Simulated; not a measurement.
**Structure relaxation, P$_{2}$Pd**

The start is a database structure of P2Pd (Materials Project). The structure is fully relaxed (lattice and positions, P = 0) with PBE (plane waves to 420 eV, PAW, scalar-relativistic). The first steps use a coarse 6×6×5 k-mesh.

Initial structure:
```yaml
crystal:
  lattice:
    - [3.44501, -2.92873, 0.00000]
    - [3.44501, 2.92873, 0.00000]
    - [-3.09077, 0.00000, 5.00352]
  atoms:
    - { symbol: P, position: [0.06130, 0.31040, 0.33399] }
    - { symbol: P, position: [0.93870, 0.68960, 0.66601] }
    - { symbol: P, position: [0.68960, 0.93870, 0.16601] }
    - { symbol: P, position: [0.31040, 0.06130, 0.83399] }
    - { symbol: Pd, position: [0.50000, 0.00000, 0.50000] }
    - { symbol: Pd, position: [0.00000, 0.50000, 0.00000] }
```

### Question
How much energy is released per atom?

### Answer
Under 0.01 eV/atom.

### Question
How do the shortest distances between atoms change?

### Answer
The closest pairs of elements (up to four, under 3.6 Å), start → end: P–P 2.21 → 2.23 Å; P–Pd 2.35 → 2.36 Å; Pd–Pd 3.14 → 3.16 Å.

### Question
What does it relax into? Give the structure.

### Answer

```cif
data_P8Pd4
_chemical_formula_sum 'P8 Pd4'
_space_group_name_H-M_alt 'C2/c'
_space_group_IT_number 15
_space_group_name_Hall '-C 2yc'
_cell_length_a 6.93980
_cell_length_b 5.89161
_cell_length_c 5.91151
_cell_angle_alpha 90.000
_cell_angle_beta 121.743
_cell_angle_gamma 90.000
loop_
_atom_site_label
_atom_site_type_symbol
_atom_site_symmetry_multiplicity
_atom_site_Wyckoff_symbol
_atom_site_fract_x
_atom_site_fract_y
_atom_site_fract_z
_atom_site_occupancy
P1 P 8 f 0.18615 0.12376 0.33346 1
Pd1 Pd 4 c 0.25000 0.25000 0.00000 1
```
(The calculation used a cell of 6 atoms; values per cell refer to that cell.)

The space group stays C2/c (No. 15) (the run could not lower it), with 6 atoms in the primitive cell. Final values are on a 8×8×7 k-mesh of the relaxed cell. No spin polarisation in the result.

The run could not lose the symmetry of its start; a randomly shaken copy of 6 atoms returns to this structure.

The relaxation started from an entry of Materials Project.
